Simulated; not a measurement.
LaGeO:
```
CELL_PARAMETERS angstrom
      3.61836     0.00000     0.00000
      0.00000     3.61836     0.00000
      0.00000     0.00000     8.64341
ATOMIC_POSITIONS crystal
  La 0.00000 0.50000 0.66950
  La 0.50000 0.00000 0.33050
  Ge 0.00000 0.00000 0.00000
  Ge 0.50000 0.50000 0.00000
  O  0.50000 0.00000 0.60791
  O  0.00000 0.50000 0.39209
```

Relaxed with PBE. Special points in fractions of this cell's reciprocal vectors: Γ (0.000, 0.000, 0.000); X (0.000, 0.500, 0.000); M (0.500, 0.500, 0.000); Z (0.000, 0.000, 0.500); R (0.000, 0.500, 0.500); A (0.500, 0.500, 0.500).

Q: List the band energies nearest the Fermi level at these points for the unnamed program at the PBE level (PAW).

A: In eV from the Fermi level; about four levels below and three above (degenerate sets whole), none deeper than 8.9 eV; points with the same levels are listed once.

```
k                    below                above
-  -----------------------  -------------------
Γ  -1.31 -1.31 -0.19 -0.05       2.06 2.12 2.18
X  -3.88 -3.88 -0.74 -0.74  1.54 1.54 1.54 1.54
M  -2.96 -2.96 -0.54 -0.54  1.85 1.85 2.18 2.18
Z  -1.98 -1.32 -1.32 -0.80       0.85 1.63 2.03
R  -3.67 -3.67 -1.30 -1.30  1.58 1.58 1.70 1.70
A  -2.94 -2.94 -0.48 -0.48  1.97 1.97 2.13 2.13
```

Space group P4/nmm. The start of the workflow was typed in or built on a structure type; neither database checked (COD, Materials Project) lists it. Whether it is the stable phase at ambient conditions was not checked. The cell was relaxed with PBE under the symmetry of its start; whether a distortion lowers the energy is not shown. Scalar-relativistic: spin–orbit coupling is off unless named, which matters more the heavier the elements.

Potentials: the earlier of the program's two PAW sets.
